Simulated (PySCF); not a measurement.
A molecule has these computed properties, at a symmetric geometry that is not an energy minimum:

- mean static polarisability (PBE/def2-TZVPD, PySCF; gas phase, geometry PBE0-D3(BJ)/def2-TZVP): 52.2 bohr³
- orbital gap (r2SCAN/def2-TZVPD, PySCF; gas phase, geometry PBE0-D3(BJ)/def2-TZVP): 2.85 eV
- dipole moment (PBE/def2-TZVPD, PySCF; gas phase, geometry PBE0-D3(BJ)/def2-TZVP): 0.18 D
- highest occupied level (PBE/def2-TZVPD, PySCF; gas phase, geometry PBE0-D3(BJ)/def2-TZVP): -6.79 eV
- orbital gap (PBE/def2-TZVPD, PySCF; gas phase, geometry PBE0-D3(BJ)/def2-TZVP): 2.39 eV
- dipole moment (r2SCAN/def2-TZVPD, PySCF; gas phase, geometry PBE0-D3(BJ)/def2-TZVP): 0.25 D
- highest occupied level (r2SCAN/def2-TZVPD, PySCF; gas phase, geometry PBE0-D3(BJ)/def2-TZVP): -7.12 eV
- mean static polarisability (r2SCAN/def2-TZVPD, PySCF; gas phase, geometry PBE0-D3(BJ)/def2-TZVP): 50.5 bohr³

Question: Which substance is it?
(A) FO2W+ (SMILES [O]=[W+](=[O])[F])
(B) HFGe (SMILES [F][GeH])
(C) H4F2W (SMILES [F][WH4][F])
(D) HFMg (SMILES [F][MgH])

Answer: C, H4F2W (SMILES [F][WH4][F]). The others differ: HFMg (SMILES [F][MgH]) has dipole moment 1.38 D (r2SCAN/def2-TZVPD, PySCF; gas phase, geometry r2SCAN-D4/def2-TZVPD) and orbital gap 6.15 eV (r2SCAN/def2-TZVPD, PySCF; gas phase, geometry r2SCAN-D4/def2-TZVPD); HFGe (SMILES [F][GeH]) has dipole moment 1.78 D (r2SCAN/def2-TZVPD, PySCF; gas phase, geometry ωB97X-D3(BJ)/def2-TZVP) and mean static polarisability 34.1 bohr³ (r2SCAN/def2-TZVPD, PySCF; gas phase, geometry ωB97X-D3(BJ)/def2-TZVP); FO2W+ (SMILES [O]=[W+](=[O])[F]) has highest occupied level -14.56 eV (PBE/def2-TZVPD, PySCF; gas phase, geometry r2SCAN-D4/def2-TZVP) and mean static polarisability 34.8 bohr³ (PBE/def2-TZVPD, PySCF; gas phase, geometry r2SCAN-D4/def2-TZVP).
